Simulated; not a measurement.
## ZnCd2Se3 and its competing phases

Computed with DFT PBE, scalar-relativistic, plane waves, PAW. Settings: cutoff 420 eV, Γ-centred meshes spaced at most about 0.3 Å⁻¹ (2π included), Gaussian smearing. No spin polarisation.

Energies over the elements count from the elements' standard structures at the same level, with no fitted energy shifts.

Temperature and zero-point effects are left out. The reference form of Se is held partly by dispersion forces, which this level lacks.

The competitors are the elements and 9 reference phases of this chemical system (from databases or known types, among them CdSe, CdSe2, Zn3Cd, Zn3CdSe4, Zn4CdSe5, ZnCd3Se4, ZnCdSe2, ZnSe), relaxed at the same level; other known phases may be missing.

The candidate was reached from: Zn and Cd ordered on zinc blende sites.

```yaml
crystal:
  lattice:
    - [4.26471, 0.00000, 0.00000]
    - [-2.13235, 3.69335, 0.00000]
    - [0.00000, 0.00000, 10.52056]
  atoms:
    - { symbol: Zn, position: [0.00000, 0.00000, 0.66740] }
    - { symbol: Cd, position: [0.33333, 0.66667, 0.99073] }
    - { symbol: Cd, position: [0.66667, 0.33333, 0.33861] }
    - { symbol: Se, position: [0.33333, 0.66667, 0.73636] }
    - { symbol: Se, position: [0.00000, 0.00000, 0.43180] }
    - { symbol: Se, position: [0.66667, 0.33333, 0.08510] }
```

The lowest competing mixture at this composition:

| phase | space group | source | share of atoms | ΔE_f (eV/atom) |
| --- | --- | --- | --- | --- |
| CdSe | F-43m (No. 216) | Materials Project | 0.6667 | -0.633 |
| ZnSe | F-43m (No. 216) | Materials Project | 0.3333 | -0.713 |

Problem. What are the hull's energy here, the candidate's formation energy and its margin?

Solution. The hull lies at -0.660 eV/atom, the weighted sum of the last column. The candidate has -0.638 eV/atom, which is 22 meV/atom above it. The candidate matches no cell in the subsets of the Crystallography Open Database and the Materials Project at hand. That margin is within the range where metastable phases are often made. Checks: no imaginary mode on a 2×2×1 q mesh.
